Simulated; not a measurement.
ZnO (rock salt), relaxed and computed with several functionals (plane waves, PAW). Much of their spread follows the volume that each gives.

| functional | V (Å³/atom) | B₀ by P(V) fit (GPa) |
|---|---|---|
| r²SCAN | 9.71 | 193 |
| PBE | 10.15 | 165 |
| HSE06 | 9.76 | 188 |
| PBEsol | 9.70 | ? |
| LDA | 9.35 | 207 |

**Question.** Fit a straight line to ln B₀ against ln V and predict the withheld value.

**Answer.** Least squares on the 4 shown rows: ln B₀ = -2.78 × ln V + (11.562), with a scatter of 1 %. For PBEsol this gives 190. The run itself gave 187, slightly below the line's value.

Not the usual ambient phase: ZnO, rock salt. All cells were relaxed under the symmetry of their starts (and spin orders); stability against distortions was not tested throughout.

Potentials: the later of the program's two PAW sets.

The program is a plane-wave DFT code.
